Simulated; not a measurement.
**MnZn (P-6m2): total moment held at 3.06 μB**

Method: DFT, PBE, all-electron PAW with datasets made for the crystal, scalar-relativistic.

Command: `dft run input.yaml --threads 1 --pin off --max-ram 3072MiB --backend cpu --events-out ev --progress --plain --runs-dir out`

```yaml
crystal:
  lattice:
    - [2.6414918477, 0.0, 0.0]
    - [-1.3207459238, 2.287599044, 0.0]
    - [0.0, 0.0, 4.400949]
  atoms:
    - { symbol: Mn, position: [0.6666666667, 0.3333333333, 0.5], spin: 3.06 }
    - { symbol: Zn, position: [0.3333333333, 0.6666666667, 0.0] }
magnetization:
  spin_polarized: true
  initial_magnetization: 3.06
  spin_locking: { lock_magnetization: hard }
kpoints:
  mp_grid: { grid: [17, 17, 9] }
scf:
  occupations: { method: fermi_dirac, width: 0.08 }
  lower_state_search: "off"
hamiltonian:
  xc: pbe
  pseudopotentials: { kind: all_electron, datasets: crystal }
output:
  forces: true
  stress: true
  eigenvalues: false
```

The program prints:

```
settings of this run that can trade accuracy for cost: output.eigenvalues: false. Do not mix this run's numbers with those of runs without the same settings; the input reference describes each key
hamiltonian.pseudopotentials.datasets: crystal makes datasets for this crystal and solves the spheres of its atoms anew in each pass: cutoff 280.0 eV, the density's 1120.0 eV; for an error of 0.50 meV an atom under PBE, 1.0 meV for the cell; an energy difference from a run of another recipe may be off by several times the error for the cell, under r2SCAN by more, where some 0.1 meV an atom stays a …
Engine: dft
Pseudopotentials: kind: all_electron
Pseudopotential: Mn, paw, valence charge 15, recommended cutoff 280 eV (normal), crystal/all_electron/pbe/scalar/gaussian/Mn, Koelling and Harmon's equation, gaussian nucleus
Pseudopotential: Zn, paw, valence charge 12, recommended cutoff 280 eV (normal), crystal/all_electron/pbe/scalar/gaussian/Zn, Koelling and Harmon's equation, gaussian nucleus
Functional definition: PBE
  parameter kappa = 0.804
  parameter beta = 0.06672455060314922
  exchange = pbe_x(kappa = kappa, mu = beta*pi^2/3)
  correlation = pbe_c(beta = beta)
Crystal: 2 atoms, lattice volume = 26.594 Å³
Basis set: ecut = 280 eV, 289 PW (Γ), exchange–correlation on 30×30×50 points (8 copies of the dense FFT grid, shifted against one another)
Bands: 20, of which v1, the nominal top of the filled ones, is band 14 counted from 1 (13 counted from 0)
Symmetry: 12 space group operations
Space group: P-6m2 (ITA 187), of the structure as read, at distance tolerance 3.0e-5 Å
Magnetic group: BNS 187.209 (UNI 1439), of the structure as read, at distance tolerance 3.0e-5 Å
k-points: 165 of 2601 (time reversal used)
Non-local potential: Mn, projectors of the file, l = 0: 2, l = 1: 2, l = 2: 2
Non-local potential: Zn, projectors of the file, l = 0: 1, l = 1: 1, l = 2: 2
PAW form: soft (Blöchl's): semilocal exchange-correlation on the pseudo side does not see the compensation charge
PAW one-centre angular grid: Mn, 590 points (default); XC on its mesh's 1925 points in the sphere
PAW one-centre angular grid: Zn, 590 points (default); XC on its mesh's 1911 points in the sphere
Initial density: superposition of atomic densities (chi_scale 0.1, normalization cell)
Starting moments: Σ|m| = 3.06 μB on 1 of 2 sites
Initial wavefunctions: pseudopotential atomic-orbital guess
Functional: x = pbe(κ = 0.804, μ = 0.2195149727645171), c = pbe(β = 0.06672455060314922)
iter 1 solved again at ethr=1.60e-2 eV; its pass at ethr=1.00e-1 eV (dr2=4.31e0 eV) is discarded
SCF iter   1: F=—  HF=-80401.577733 eV  |F-HF|=—  |Δ(HF+E_count)|=         —  Δρ=7.62e-2 (↑7.62e-2 ↓5.93e-2)  dr2=4.33e0  dr2_m=5.40e-2  M=3.060 μB ∫|m|=3.073 μB  β_m=0.30  ethr=1.60e-2  ⟨swp⟩=2.1  Hψ=35545  notcnv=0
preconditioner: auto → none  [metal: Δε(μ)=0.004 eV  Ē_g=11.044 eV  σ=0.080 eV  W_gap=0.01  n_scr=2 (ndim 8)  ℏωp=31.4 eV  f_vac=0.000  D(μ)=1.99/eV (n_scr^D=22)  sad-step TF]
[...]
SCF iter   9: F=—  HF=-80400.755930 eV  |F-HF|=—  |Δ(HF+E_count)|=   2.00e-5  Δρ=8.65e-5 (↑6.43e-5 ↓8.65e-5)  dr2=8.11e-7  dr2_m=1.20e-6  M=3.060 μB ∫|m|=3.172 μB  β_m=0.83  ethr=2.27e-8  ⟨swp⟩=3.0  Hψ=13021  notcnv=0  defer=1
SCF iter  10: F=—  HF=-80400.755934 eV  |F-HF|=—  |Δ(HF+E_count)|=   4.75e-6  Δρ=4.20e-5 (↑4.20e-5 ↓1.44e-5)  dr2=4.50e-7  dr2_m=1.23e-7  M=3.060 μB ∫|m|=3.172 μB  β_m=0.85  ethr=3.00e-9  ⟨swp⟩=3.1  Hψ=14364  notcnv=0
SCF iter  11: F=—  HF=-80400.755934 eV  |F-HF|=—  |Δ(HF+E_count)|=   1.09e-7  Δρ=1.33e-5 (↑1.33e-5 ↓6.17e-6)  dr2=1.02e-7  dr2_m=3.50e-9  M=3.060 μB ∫|m|=3.172 μB  β_m=0.86  ethr=1.67e-9  ⟨swp⟩=3.1  Hψ=13087  notcnv=0
SCF iter  12: F=-80400.755934 eV  HF=-80400.755934 eV  |F-HF|=6.88e-9  |Δ(HF+E_count)|=   7.84e-9  Δρ=1.99e-6 (↑1.99e-6 ↓1.36e-6)  dr2=2.26e-9  dr2_m=1.33e-10  M=3.060 μB ∫|m|=3.172 μB  ethr=3.79e-10  ⟨swp⟩=2.1  Hψ=11315  notcnv=0  defer=3
SCF 1 converged in 12 iterations: F = -80400.755933 eV  dr2 = 2.26e-9
  Residual-converged pass: ⟨swp⟩=2.9  Hψ=11625  notcnv=0  max |occ|·‖R‖ = 5.3e-6 eV (tolerance 5.3e-6 eV)  dr2=2.30e-9  dr2_m=1.29e-10  dr2_onsite=7.13e-9  max |Δocc| = 8.7e-10
[...]
Per-site moments (μB) at R_I (Å): [(2.9497611330614593, 1.0896153871767986), (-0.015600249123350412, 1.0896153871767986)]
Free energy (F): -80400.755933 eV
Harris-Foulkes:  -80400.755933 eV  (|F-HF|=6.88e-9)
Internal energy: -80400.714622 eV  (E = F + TS)
E sigma→0 (E₀):  -80400.735278 eV
Entropy (-TS):   -0.041311 eV (-20.655 meV/atom)
Past the cutoff: the bands carry plane waves up to 1.75 times it, of which those up to 1.5 times it add -0.000472 eV an atom, each by itself; the spheres take 0.000229 eV an atom off the energy for waves past 1.75 times it
By the cutoff:   a pressure is off by up to 0.007 GPa (1.2 times the spheres' own share and the shells' term, over an atom's volume, and 0.004 GPa: a bound that held against runs at twice the plane waves)
Past the cutoffs: a stress includes 0.0005 GPa for waves and charges beyond them, in addition to the slope of what the spheres take
In the spheres:  the bands' charges fall short by 1.4e-6 e at most (sound up to 1e-3)
Fermi energy:    16.221304 (↑ 16.391775, ↓ 16.050834) eV
--- Per-component energies (eV) ---
  E_band       = -100.821486
  E_kinetic    = 178.903784
  E_local      = -1661.425222  (includes V_loc(G=0)·N_el)
  E_nonlocal   = -550.864871
  E_hartree    = 903.955287
  E_xc         = -71.600443
  E_vxc        = -90.930325  (∫ρ·V_xc dr)
  E_paw        = -82688.243265  (= ΣΔE_a)
  E_vpaw       = -6486.597330  (= ΣTr[D̂ρ^β])
  E_ewald      = -3213.621493
  E_smearing   = -0.041311  (= −TS)
  E_closure    = 6702.181602  (closes the sum)
  Σ components = -80400.755933   (vs F -80400.755933, Δ=0.00e0)
  The terms above E_closure are by the made datasets' own strengths, without shells solved beside the bands.
--- Forces (eV/Å), atoms counted from 1 ---
  atom   1  Mn     0.00000000    -0.00000000     0.00000000
  atom   2  Zn    -0.00000000     0.00000000     0.00000000
  max |Σ_I F_I| component: 2.78e-17 eV/Å
--- Stress (GPa, compression-positive) ---
        5.643679      -0.000000       0.000000
       -0.000000       5.643679       0.000000
        0.000000       0.000000       3.178444
  P = ⅓ Tr σ = 4.8219 GPa (48.219 kbar)
settings of this run that can trade accuracy for cost: output.eigenvalues: false. Do not mix this run's numbers with those of runs without the same settings; the input reference describes each key
```

Site moments (μB): Mn1 2.95, Zn2 -0.02. Cell moment 3.06 μB.

The magnetic group in the log treats spin as a scalar label, without spin–orbit coupling.

The runs typed with the search for lower states off end where their start leads. These are results for the start and cell typed. The real compound can order otherwise, in a larger cell, or not at all, since semilocal functionals at zero temperature often overstate magnetism.

It took 61 s on 1 thread of Arm Neoverse V1, on a shared host, peak memory 0.85 GiB.
